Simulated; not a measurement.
Phonons of a relaxed structure of TaRu by density-functional perturbation theory (low response-accuracy setting, no LO–TO term) at Γ and zone-boundary points with q components 0 or ½ of the primitive reciprocal vectors. These are PBEsol (plane waves to 420 eV, PAW, scalar-relativistic) values and carry that method's errors. Γ-centred k-mesh 16×16×14, Fermi–Dirac smearing 0.05 eV. The values are rounded to 5 cm⁻¹; in metals and narrow-gap cells they move by 10 % and more with mesh and smearing.

```
CELL_PARAMETERS angstrom
      3.02454     0.00000     0.00000
      0.00000     3.02454     0.00000
      0.00000     0.00000     3.38634
ATOMIC_POSITIONS crystal
  Ta 0.00000 0.00000 0.50000
  Ru 0.50000 0.50000 0.00000
```

Space group P4/mmm (No. 123).

Task: Is this structure dynamically stable at those wavevectors?

Result: It is dynamically unstable: imaginary modes at Z (0, 0, ½) (85i cm⁻¹).

Task: Give the phonon wavenumbers.

Result: 
| q | wavenumbers (cm⁻¹; i marks imaginary) |
|---|---|
| Γ | 0 (×3), 145, 155 (×2) |
| X (½, 0, 0) | 85, 110, 130, 160, 190, 205 |
| M (½, ½, 0) | 95, 120, 145 (×2), 230 (×2) |
| Z (0, 0, ½) | 85i, 75 (×2), 90 (×2), 160 |

Task: The atoms are displaced along the most unstable mode at Z (0, 0, ½) (largest move 0.15 Å) and cell and atoms are relaxed. What results?

Result: The pattern moves Ta by 0.00, Ru by 1.00 (largest amplitude of each element, relative to the largest of all) and lowers the symmetry to P4/mmm (No. 123) in a cell of 4 atoms. On relaxation the distortion stays: the cell remains doubled along c, P4/mmm (No. 123), with Ta at z = 0 and ½ and the Ru layers paired at z = 0.238 and 0.762 instead of 0.25 and 0.75. The energy is slightly lower than the parent's; volume +0.2 %.

No spin polarisation in the result.

The first start was generated by placing the elements on the sites of a structure type. A measured structure of TaRu has the same space group, P4/mmm (No. 123); the sites were not compared with it.
